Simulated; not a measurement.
Given:

BN:
```cif
data_B2N2
_chemical_formula_sum 'B2 N2'
_space_group_name_H-M_alt 'P 1'
_space_group_IT_number 1
_cell_length_a 2.54102
_cell_length_b 2.54102
_cell_length_c 4.20330
_cell_angle_alpha 90.000
_cell_angle_beta 90.000
_cell_angle_gamma 120.000
loop_
_space_group_symop_operation_xyz
  'x, y, z'
loop_
_atom_site_label
_atom_site_type_symbol
_atom_site_fract_x
_atom_site_fract_y
_atom_site_fract_z
_atom_site_occupancy
B1 B 0.66667 0.33333 0.99973 1
B2 B 0.33333 0.66667 0.49973 1
N1 N 0.66667 0.33333 0.62527 1
N2 N 0.33333 0.66667 0.12527 1
```

This is the PBEsol-relaxed structure.

Q: All from DFT-PBEsol with PAW potentials, unless another level is named. Estimate the electronic dielectric constant ε∞ (DFPT).

A: 4.59 (xx = yy), 4.75 (zz).

Q: Next, the Born charges (a third of the trace)?

A: B +1.87, N -1.87 e.

Space group P6_3mc (wurtzite). Symmetry was held in the PBEsol relaxation.

Potentials: the later of the program's two PAW sets.
